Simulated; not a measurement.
Relaxed-ion elastic tensor of LaN (rock salt, Fm-3m) in GPa (Voigt order), plane-wave PAW r²SCAN; density 6.80 g/cm³, 18.67 Å³ per atom.

```json
[
 {"": "1", "1": "223", "2": "86.2", "3": "86.2", "4": "0.0", "5": "0.0", "6": "0.0"},
 {"": "2", "1": "86.2", "2": "223", "3": "86.2", "4": "0.0", "5": "0.0", "6": "0.0"},
 {"": "3", "1": "86.2", "2": "86.2", "3": "223", "4": "0.0", "5": "0.0", "6": "0.0"},
 {"": "4", "1": "0.0", "2": "0.0", "3": "0.0", "4": "74.4", "5": "0.0", "6": "0.0"},
 {"": "5", "1": "0.0", "2": "0.0", "3": "0.0", "4": "0.0", "5": "74.4", "6": "0.0"},
 {"": "6", "1": "0.0", "2": "0.0", "3": "0.0", "4": "0.0", "5": "0.0", "6": "74.4"}
]
```

Is the crystal mechanically stable?

Yes: the smallest eigenvalue of C is 74.4 GPa.

Work out the Voigt, Reuss and Hill averages.

K_V = 132, K_R = 132, K_H = 132; G_V = 72.0, G_R = 71.9, G_H = 71.9 GPa.

Give Young's modulus, Poisson's ratio, Pugh's ratio and the universal anisotropy index.

E = 9KG/(3K + G) = 183 GPa; ν = 0.27; K/G = 1.83 (near the Pugh limit of 1.75, no verdict); A_U = 5G_V/G_R + K_V/K_R − 6 = 0.01.

Estimate the sound speeds and the Debye temperature.

v_l = √((K + 4G/3)/ρ) = 5790 m/s, v_t = √(G/ρ) = 3250 m/s, mean 3620 m/s; Θ = (h/k)(3n/4πV)^(1/3) v_m = 406 K.

Give the Zener ratio and Young's modulus along [100], [110] and [111].

A = 2C44/(C11 − C12) = 1.09; 1/E = S11 − 2(S11 − S12 − S44/2)Γ with Γ = 0, 1/4, 1/3 gives 175, 184, 188 GPa.

The start of the workflow was typed in or built on a structure type; the Crystallography Open Database files this formula in space group No. 225, but the cells were not matched. Whether it is the stable phase at ambient conditions was not checked. The cell was relaxed with r²SCAN under the symmetry of its start; its stability against distortions is not shown here. Scalar-relativistic: spin–orbit coupling is off unless named, which matters more the heavier the elements.

Potentials: the later of the program's two PAW sets.
